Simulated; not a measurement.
YbSi₂ in space group P4/mmm (No. 123; Si on 2f, Yb on 1b) at seven volumes, plane-wave PAW PBE, shape and atoms relaxed at each. One row is withheld.

```json
[
 {"V (Å³/atom)": "18.918", "P (GPa)": "7.63"},
 {"V (Å³/atom)": "19.541", "P (GPa)": "4.66"},
 {"V (Å³/atom)": "20.165", "P (GPa)": "2.15"},
 {"V (Å³/atom)": "20.789", "P (GPa)": "0.00"},
 {"V (Å³/atom)": "21.412", "P (GPa)": "-1.84"},
 {"V (Å³/atom)": "22.036", "P (GPa)": "?"},
 {"V (Å³/atom)": "22.659", "P (GPa)": "-4.74"}
]
```

Fit the shown pressures and predict the withheld one.

P = (3/2)B₀(x^(7/2) − x^(5/2))[1 + (3/4)(B′ − 4)(x − 1)] with x = (V₀/V)^(2/3). Least squares on the six rows gives V₀ = 20.788 Å³/atom, B₀ = 66.1 GPa, B′ = 4.28. At V = 22.036, x = 0.9619 and P = -3.40 GPa. The run itself gave -3.40 GPa.

A made-up cell: these elements were put on the sites of a structure type; neither database checked (COD, Materials Project) lists it. COD files the formula under space group No. 191, so this cell is another polymorph or a model. Its standing as an ambient phase is unchecked. Symmetry was held in the PBE relaxation; its stability against distortions is not shown here. The workflow began spin-polarised and lost its moments. The 4f shell is in the valence. No Hubbard U is applied. Spin–orbit coupling is left out wherever it is not named.

Potentials: the later of the program's two PAW sets.
